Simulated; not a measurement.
The relaxed structure here is a generated cell of GaSb: the first start was made by placing the elements on the sites of a structure type, and the end was not matched to a known phase here, so it may be hypothetical. Known forms of GaSb include space group No. 216.

The end point of a relaxation of GaSb. Space group P6₂22 (No. 180). These are PBEsol (plane waves to 420 eV, PAW, scalar-relativistic) values and carry that method's errors.

Space group P6₂22 (No. 180); a = b = 4.3440 Å, c = 9.4186 Å, α = β = 90.00°, γ = 120.00°

```tsv
atom	site	symmetry	x	y	z
Ga	3c	222	0.5000	0.0000	0.0000
Sb	3d	222	0.5000	0.0000	0.5000
```

For GaSb, the volume per atom is 25.65 Å³ and the band gap is no gap (metallic). The density of states at the Fermi level is about 0.056 states/eV/atom (0.05 eV Fermi–Dirac broadening, 12×12×5 k-mesh), the shortest distances is Ga–Sb 2.68 Å and the k-mesh is 12×12×5.

Band energies at high-symmetry points (eV from the Fermi level; labels of this space group; no spin-orbit coupling), from −5 eV up to 3.4 eV:

```csv
point,energies
Γ,-2.61 -0.98 -0.98 -0.65 -0.52 -0.52 -0.27 0.44 1.27 1.27 2.40 2.40 2.98 2.98
M,-4.71 -4.52 -2.53 -2.39 -1.69 -1.46 -1.43 0.07 0.53 1.16 1.47 2.85
K,-4.85 -3.29 -3.29 -1.97 -1.45 -1.45 -0.36 1.94 1.94
A,-2.61 -2.61 -2.16 -2.16 -0.47 -0.42 -0.42 -0.09 1.39 1.39 1.39 1.48 3.01 3.02
L,-3.60 -3.36 -2.35 -2.21 -1.85 -1.64 1.20 1.27 2.36 2.86 2.90 3.03 3.05
H,-3.74 -3.74 -3.54 -3.54 -1.85 -1.27 2.14 2.14 2.26 3.04
```

No spin polarisation in the result.

The run could not lose the symmetry of its start; a randomly shaken copy of 12 atoms returns to this structure.
